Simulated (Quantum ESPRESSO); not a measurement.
Band energies of SiC

```
SiC
1.0
    3.07653     0.00000     0.00000
   -1.53826     2.66435     0.00000
    0.00000     0.00000    12.58370
C Si
5 5
Direct
  0.00000   0.00000   0.95044
  0.66667   0.33333   0.35002
  0.33333   0.66667   0.15011
  0.00000   0.00000   0.54973
  0.33333   0.66667   0.75011
  0.00000   0.00000   0.39973
  0.00000   0.00000   0.80008
  0.33333   0.66667   0.00008
  0.66667   0.33333   0.19991
  0.33333   0.66667   0.59978
```

PBEsol (Quantum ESPRESSO, PseudoDojo norm-conserving, 82 Ry, without SOC); path ΓMKΓALHA,LM,KH; energies in eV from the valence-band maximum.

```csv
k (1/Å),point,band 16,band 17,band 18,band 19,band 20,band 21,band 22,band 23
0.00,Γ,-0.46,-0.46,-0.05,0.00,0.00,5.03,5.45,6.06
0.20,,-0.74,-0.51,-0.38,-0.12,-0.10,5.38,5.69,6.09
0.59,,-1.97,-1.88,-0.85,-0.80,-0.74,3.50,4.12,4.42
0.98,,-2.59,-2.31,-1.51,-1.37,-1.31,2.00,2.94,3.20
1.18,M,-2.69,-2.67,-1.45,-1.44,-1.39,1.84,2.79,3.03
1.63,,-3.55,-2.93,-2.90,-2.42,-1.71,2.99,4.15,4.47
1.86,K,-3.00,-3.00,-2.57,-2.44,-2.42,2.84,4.33,4.38
2.03,,-3.50,-3.28,-2.40,-2.18,-2.13,3.02,4.24,4.38
2.20,,-3.67,-3.52,-2.00,-1.95,-1.71,3.52,4.16,4.34
2.54,,-2.18,-2.15,-1.93,-1.64,-0.68,4.60,4.71,5.06
2.88,,-1.11,-0.80,-0.79,-0.50,-0.16,5.57,5.62,5.74
3.05,,-0.50,-0.47,-0.36,-0.14,-0.05,5.35,5.69,6.19
3.22,Γ,-0.46,-0.46,-0.05,0.00,0.00,5.03,5.45,6.06
3.22,A,-0.81,-0.18,-0.18,-0.10,-0.10,5.01,5.67,5.70
3.56,,-0.95,-0.85,-0.73,-0.70,-0.19,4.98,5.22,5.88
3.73,,-1.25,-1.19,-1.10,-0.83,-0.41,4.05,4.36,5.13
4.06,,-2.18,-1.84,-1.79,-1.19,-0.91,2.38,3.16,3.81
4.40,L,-2.52,-2.07,-2.06,-1.78,-1.12,1.63,2.76,3.40
4.57,,-2.94,-2.28,-2.07,-1.80,-1.55,2.06,3.36,3.66
4.91,,-3.68,-3.46,-2.50,-2.10,-1.93,3.33,3.43,4.44
5.08,H,-3.61,-3.60,-2.77,-1.99,-1.98,3.28,3.95,3.98
5.23,,-3.93,-3.12,-2.73,-2.15,-1.83,3.29,3.95,3.97
5.38,,-3.36,-2.86,-2.78,-2.26,-1.55,3.45,4.05,4.27
5.69,,-2.89,-2.42,-1.95,-1.45,-0.94,4.43,4.67,4.91
5.99,,-1.61,-1.02,-0.96,-0.72,-0.68,5.22,5.45,5.57
6.14,,-1.10,-0.82,-0.62,-0.49,-0.32,5.58,5.75,5.87
6.44,A,-0.81,-0.18,-0.18,-0.10,-0.10,5.01,5.67,5.70
6.44,L,-2.52,-2.07,-2.06,-1.78,-1.12,1.63,2.76,3.40
6.69,M,-2.69,-2.67,-1.45,-1.44,-1.39,1.84,2.79,3.03
6.69,K,-3.00,-3.00,-2.57,-2.44,-2.42,2.84,4.33,4.38
6.94,H,-3.61,-3.60,-2.77,-1.99,-1.98,3.28,3.95,3.98
```

The PBEsol gap is indirect, 1.63 eV, from Γ to L; the smallest direct gap is 2.76 eV.

Geometry of the Materials Project entry, not relaxed at this level.

This is not the ordinary phase of the substance.
